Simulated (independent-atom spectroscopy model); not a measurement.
# CsGd₂Ag₃Te₅: ion backscattering

Material: CsGd₂Ag₃Te₅, density 6.634 g/cm³ (from a DFT-relaxed cell). Simulated ion backscattering from a thin film (Rutherford cross sections with L'Ecuyer screening, mean atomic weights, no energy loss or resonances); ideal resolution, and atoms about as light as the ion give no peak.

Conditions: 0.2 MeV ¹H ions, scattering angle 120°.

```tsv
energy (keV)	assignment	relative intensity	kinematic factor	cross section (b/sr)
194.5	Ag	49.3	0.9724	122
195.3	Te	100.0	0.9766	148
195.5	Cs	22.3	0.9775	165
196.2	Gd	59.6	0.9810	221
```

Question: How do the shares of the listed intensity compare with the atomic fractions?

Answer: Te: 43.2 % of the intensity, 45.5 % of the atoms; Gd: 25.8 % of the intensity, 18.2 % of the atoms; Ag: 21.3 % of the intensity, 27.3 % of the atoms; Cs: 9.6 % of the intensity, 9.1 % of the atoms. The Rutherford cross section grows roughly as Z².
